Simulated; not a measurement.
NiO:
```cif
data_Ni2O2
_chemical_formula_sum 'O2 Ni2'
_space_group_name_H-M_alt 'P 1'
_space_group_IT_number 1
_cell_length_a 5.11557
_cell_length_b 5.11557
_cell_length_c 5.11557
_cell_angle_alpha 33.761
_cell_angle_beta 33.761
_cell_angle_gamma 33.761
loop_
_space_group_symop_operation_xyz
  'x, y, z'
loop_
_atom_site_label
_atom_site_type_symbol
_atom_site_fract_x
_atom_site_fract_y
_atom_site_fract_z
_atom_site_occupancy
O1 O 0.25000 0.25000 0.25000 1
Ni1 Ni 0.00000 0.00000 0.00000 1
O2 O 0.75000 0.75000 0.75000 1
Ni2 Ni 0.50000 0.50000 0.50000 1
```
Starting moments (μB, in the order of the atoms O Ni O Ni): 0.0 1.3 0.0 -1.3.

Relaxed with PBE.

Problem. Which orbitals make up the states near the band edges in DFT-PBE with PAW potentials?

Solution. Top 1 eV of the valence band: Ni 3d 83 %, O 2p 15 %. Bottom 1 eV of the conduction band: Ni 3d 74 %, O 2p 22 %. Projections are on Löwdin-orthogonalised atomic valence shells; empty p or d shells of many metals are not among them.

Problem. Tabulate the density of states.

Solution. States/eV per cell of 4 atoms, in 0.25 eV bins, energy from the valence-band maximum.

```csv
E (eV),total,Ni 3d,O 2p,Ni 4s
-7.62,0.00,0.00,0.00,0.00
-7.37,0.29,0.04,0.18,0.06
-7.12,0.76,0.11,0.49,0.14
-6.87,1.20,0.18,0.79,0.21
-6.62,2.09,0.33,1.40,0.33
-6.37,3.82,0.60,2.64,0.50
-6.12,3.75,0.45,2.87,0.32
-5.87,1.83,0.25,1.37,0.14
-5.62,0.89,0.16,0.62,0.07
-5.37,2.21,0.46,1.61,0.06
-5.12,3.54,1.01,2.38,0.05
-4.87,6.69,2.55,4.00,0.05
-4.62,6.81,2.58,4.11,0.03
-4.37,3.58,1.09,2.40,0.03
-4.12,3.10,0.81,2.21,0.02
-3.87,3.21,0.77,2.38,0.01
-3.62,2.23,0.53,1.65,0.01
-3.37,0.99,0.28,0.69,0.00
-3.12,0.55,0.16,0.39,0.00
-2.87,0.31,0.08,0.22,0.00
-2.62,0.16,0.05,0.11,0.00
-2.37,0.39,0.34,0.05,0.00
-2.12,0.99,0.88,0.09,0.00
-1.87,3.05,2.81,0.20,0.01
-1.62,4.12,3.80,0.28,0.01
-1.37,9.07,8.22,0.70,0.06
-1.12,8.32,7.37,0.80,0.05
-0.87,9.08,7.58,1.28,0.09
-0.62,7.80,6.22,1.39,0.06
-0.37,8.57,7.05,1.34,0.07
-0.12,12.60,10.64,1.83,0.06
0.13,0.00,0.00,0.00,0.00
0.38,0.00,0.00,0.00,0.00
0.63,0.00,0.00,0.00,0.00
0.88,0.03,0.03,0.00,0.00
1.13,0.82,0.63,0.10,0.04
1.38,4.15,3.19,0.70,0.12
1.63,5.32,3.94,1.21,0.03
1.88,4.31,3.00,1.23,0.01
2.13,1.37,0.92,0.43,0.00
2.38,0.02,0.00,0.00,0.01
2.63,0.04,0.00,0.00,0.02
2.88,0.05,0.00,0.01,0.03
3.13,0.07,0.00,0.01,0.04
3.38,0.08,0.00,0.01,0.04
3.63,0.10,0.00,0.02,0.05
3.88,0.12,0.00,0.02,0.06
4.13,0.14,0.00,0.03,0.08
4.38,0.17,0.00,0.04,0.09
4.63,0.20,0.00,0.04,0.11
4.88,0.23,0.00,0.05,0.13
5.13,0.26,0.01,0.06,0.15
5.38,0.32,0.01,0.07,0.18
5.63,0.38,0.01,0.09,0.21
```

Space group R-3m (nearly rock salt). The cell lies within 0.08 Å of space group Fm-3m (rock salt), so the lower symmetry may be a remainder of the relaxation or due to the spin order. Symmetry was held in the PBE relaxation, as lowered by the spin order. The final state is antiferromagnetic, chosen from 3 collinear starts compared on coarse meshes (ties went to the first, and starts can fall back to one state), not a proven ground state. Textbook magnetic order: antiferromagnetic. No Hubbard U is applied.

Potentials: the later of the program's two PAW sets.
